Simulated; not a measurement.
Input and command of a plane-wave DFT calculation:

```yaml
crystal:
  lattice:
    - [5.0955966708, -2.5891070127, 0.0]
    - [5.0955966708, 2.5891070127, 0.0]
    - [-2.6579404244, 0.0, 6.5930374752]
  atoms:
    - { symbol: V, position: [0.000988, 0.000557, 0.2507515], spin: 1.68 }
    - { symbol: V, position: [0.629614, 0.629229, 0.9725245], spin: 1.04 }
    - { symbol: V, position: [0.629387, 0.631324, 0.4684355], spin: 1.65 }
    - { symbol: V, position: [0.999443, 0.999012, 0.7492485], spin: 1.68 }
    - { symbol: V, position: [0.368676, 0.370613, 0.5315645], spin: 1.65 }
    - { symbol: V, position: [0.370771, 0.370386, 0.0274755], spin: 1.04 }
    - { symbol: O, position: [0.2022185, 0.7977815, 0.0] }
    - { symbol: O, position: [0.8007515, 0.1992485, 0.5] }
    - { symbol: O, position: [0.645744, 0.964317, 0.0808005] }
    - { symbol: O, position: [0.965114, 0.665285, 0.5925005] }
    - { symbol: O, position: [0.334715, 0.034886, 0.4074995] }
    - { symbol: O, position: [0.035683, 0.354256, 0.9191995] }
    - { symbol: O, position: [0.573235, 0.264339, 0.8160815] }
    - { symbol: O, position: [0.272044, 0.564868, 0.2961005] }
    - { symbol: O, position: [0.435132, 0.727956, 0.7038995] }
    - { symbol: O, position: [0.735661, 0.426765, 0.1839185] }
basis:
  ecutwfc: 420
kpoints:
  mp_grid: { grid: [8, 8, 6] }
hamiltonian:
  xc: pbe
  hubbard: { sites: [{ species: V, l: d, u_eff: 3.25 }] }
scf:
  occupations: { method: gaussian, width: 0.01 }
output:
  forces: true
  stress: true
  eigenvalues: true
  populations: true
  write_density: true
  write_potential: true
  elf: true
  volumetric_format: npy
magnetization:
  spin_polarized: true
```

```bash
dft run input.yaml --threads 4 --pin off --max-ram 9216MiB --backend cpu --events-out ev --progress --plain --runs-dir out
```

Processor: Arm Neoverse N1, 4 threads, on a host shared with other jobs.

How long does it run, and how much memory does it take?

About 15 min on 4 threads of Arm Neoverse N1 (shared host), peak memory 4 GiB. It solves 90 bands at 114 k points (the mesh reduced by symmetry) with about 3419 plane waves, in 35 SCF iterations.
